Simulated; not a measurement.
This cell of hypothetical ZnS (space group Pnma) is off equilibrium:

```yaml
crystal:
  lattice:
    - [6.88546, 0.00000, 0.00000]
    - [0.00000, 3.77193, 0.00000]
    - [0.00000, 0.00000, 6.30659]
  atoms:
    - { symbol: Zn, position: [0.63083, 0.75000, 0.87395] }
    - { symbol: Zn, position: [0.86917, 0.25000, 0.37395] }
    - { symbol: Zn, position: [0.36917, 0.25000, 0.12605] }
    - { symbol: Zn, position: [0.13083, 0.75000, 0.62605] }
    - { symbol: S, position: [0.29018, 0.75000, 0.93604] }
    - { symbol: S, position: [0.20982, 0.25000, 0.43604] }
    - { symbol: S, position: [0.70982, 0.25000, 0.06396] }
    - { symbol: S, position: [0.79018, 0.75000, 0.56396] }
```

Method: PBE (plane waves to 420 eV, PAW, scalar-relativistic). k mesh 5×8×5 (Γ-centred), Fermi-Dirac smearing 0.05 eV. E stands for the smeared free energy. Stress and pressure are positive under compression. ZnS was placed on the given prototype; in this space group it isn't among the measured cells at hand, so it is a hypothetical phase, unless it forms under other conditions; the measured ambient cells at hand have space group No. 186 or 216. ZnS was relaxed with its symmetry unable to fall.

**Question.** Give the stress tensor in GPa and the pressure.

**Answer.** 
```
    2.6      0.0      0.0
    0.0      8.6      0.0
    0.0      0.0      8.0
```
The pressure, a third of the trace, is 6.4 GPa.

**Question.** It is the relaxed cell scaled evenly to V/V₀ = 0.880, atoms relaxed where free. What is its energy relative to the relaxed cell?

**Answer.** 60.7 meV/atom.

(A scan under strain: stresses follow from slopes of the energy per volume, elastic moduli from its curvatures.)
